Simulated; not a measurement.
## Energy landscape near a Ti₃Ag structure

All numbers below come from DFT PBE, scalar-relativistic, plane waves, PAW.

Cutoff 420 eV; k points 10×10×10 on the computed 4-atom cell (Γ-centred); Gaussian smearing, width 0.10 eV; no spin polarisation.

Reference cell:

```xyz
4
Lattice="4.1870 0.0000 0.0000 0.0000 4.1870 0.0000 0.0000 0.0000 3.9500" Properties=species:S:1:pos:R:3 pbc="T T T"
Ti    0.0000    2.0935    1.9750
Ti    2.0935    0.0000    1.9750
Ti    2.0935    2.0935    0.0000
Ag    0.0000    0.0000    0.0000
```

Each variant moves atoms of this cell by the vectors given, if any (Å), and then applies a symmetric strain (tensor components, Cartesian axes). The reference cell isn't relaxed at this level. Energies are per atom at zero smearing, counted from the lowest variant. Pressure is positive in compression.

1. strain (xx yy zz yz xz xy, %) -3.69 -3.69 -0.69 0.00 0.00 0.00
2. no strain; moves: Ti1 (0.225, 0.000, 0.000)
3. strain (xx yy zz yz xz xy, %) 0.30 0.30 1.80 0.00 0.00 0.00; moves: Ti1 (0.000, 0.000, 0.022); Ti2 (0.000, 0.000, 0.022); Ti3 (0.000, 0.000, -0.051); Ag4 (0.000, 0.000, 0.006)
4. strain (xx yy zz yz xz xy, %) -2.58 -2.58 -1.08 0.00 0.00 0.00

(1) Order the variants by energy, lowest first.

(2) Order them by pressure, highest first.

## Answers

(1) 3 (0.0 meV/atom), 4 (9.6 meV/atom), 1 (24.2 meV/atom), 2 (24.8 meV/atom). Neighbours within 1 meV/atom are level.

(2) 1 (9.90 GPa), 4 (7.09 GPa), 2 (0.12 GPa), 3 (-3.21 GPa).

Cost: 4 timed runs behind this (PBE single point; inputs of 4 atoms) needed 16 to 38 s of wall time each, on one thread (processor not recorded). Launch command: `dft run input.yaml --threads 1 --pin off --max-ram 1331MiB --backend cpu --events-out ev --progress --plain --runs-dir out`. The program was a development build.
